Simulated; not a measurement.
NaSnN:
```
NaSnN
1.0
    3.33150     0.00000     0.00000
   -1.66575     2.88516     0.00000
    0.00000     0.00000    10.88102
Sn Na N
2 2 2
Direct
  0.00000   0.00000   0.00114
  0.00000   0.00000   0.50114
  0.33333   0.66667   0.24440
  0.66667   0.33333   0.74440
  0.66667   0.33333   0.09910
  0.33333   0.66667   0.59910
```

Relaxed with r²SCAN.

Give the Bader charges and basin volumes of the independent atoms, DFT-r²SCAN with PAW potentials.



```json
[
 {"atom": "Sn1", "Bader charge (e)": "+0.84", "Bader volume (Å³)": "25.8"},
 {"atom": "Na3", "Bader charge (e)": "+0.83", "Bader volume (Å³)": "9.3"},
 {"atom": "N5", "Bader charge (e)": "-1.67", "Bader volume (Å³)": "17.2"}
]
```

Space group P6_3mc. The workflow started from an entry of the Crystallography Open Database (COD, 220 K). Whether it is the stable phase at ambient conditions was not checked. The cell was relaxed with r²SCAN under the symmetry of its start; whether a distortion lowers the energy is not shown. Scalar-relativistic: spin–orbit coupling is off unless named, which matters more the heavier the elements.

Potentials: the later of the program's two PAW sets.
